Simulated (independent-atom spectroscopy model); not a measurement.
## Electron backscattering and penetration of Ir

Material: Ir, density 22.42 g/cm³ (nominal value). Monte Carlo simulation with 6000 electron tracks, free-atom Dirac elastic cross sections and the Joy-Luo stopping power; no straggling, secondaries or channelling.

Beam tilt 60° from the normal.

```csv
beam (keV),backscatter coefficient,mean exit energy / beam energy,depth holding 99 % of tracks (nm),median deposition depth (nm),radius holding 90 % of exits (nm)
3,0.60,0.77,27,5.9,15
15,0.64,0.83,260,68,140
20,0.64,0.83,420,110,220
```

Run: 0.74 s of CPU time on 1 thread of Intel(R) Xeon(R) Processor @ 2.60GHz (shared host), peak memory 0.87 GiB.
